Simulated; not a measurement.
A geometry of MgB₂ away from equilibrium: the start of the relaxation of a relaxed MgB2 cell displaced along its unstable phonon at q = Γ (152i cm⁻¹), largest move 0.15 Å. Level of theory: PBE (plane waves to 420 eV, PAW, scalar-relativistic). Γ-centred k-mesh 12×12×5 on the run's cell (coarser than for final values), Fermi–Dirac smearing 0.05 eV.

```xyz
6
Lattice="2.7549 -1.5273 0.0000 2.7549 1.5273 0.0000 -1.0577 0.0000 7.5431" Properties=species:S:1:pos:R:3 pbc="T T T"
B      4.0533    -0.1500     0.7661
B      2.2862    -0.1173     0.8092
B      0.3987     0.1500     6.7770
B      2.1658     0.1173     6.7339
Mg     0.3550    -0.0582     2.4967
Mg     4.0970     0.0582     5.0464
```

Task: Give the Cartesian forces on all atoms (eV/Å).

Result: 
```json
[
 {"atom": "B1", "Fx": "0.09", "Fy": "0.14", "Fz": "-0.08"},
 {"atom": "B2", "Fx": "-0.37", "Fy": "0.00", "Fz": "-0.25"},
 {"atom": "B3", "Fx": "-0.09", "Fy": "-0.14", "Fz": "0.08"},
 {"atom": "B4", "Fx": "0.37", "Fy": "0.00", "Fz": "0.25"},
 {"atom": "Mg5", "Fx": "0.00", "Fy": "-0.13", "Fz": "-0.07"},
 {"atom": "Mg6", "Fx": "0.00", "Fy": "0.13", "Fz": "0.07"}
]
```

Task: What is the pressure?

Result: -0.1 GPa, compression positive.

Task: How much energy per atom can still be gained by relaxing?

Result: 0.01 eV/atom; the path ends in P-1 (No. 2).

No spin polarisation in the result.

The run could not lose the symmetry of its start, so the end can be a saddle point.

The end of the path is a generated cell of MgB2: the first start was made by placing the elements on the sites of a structure type, and the end was not matched to a known phase here, so it may be hypothetical. Known forms of MgB2 include space group No. 191.
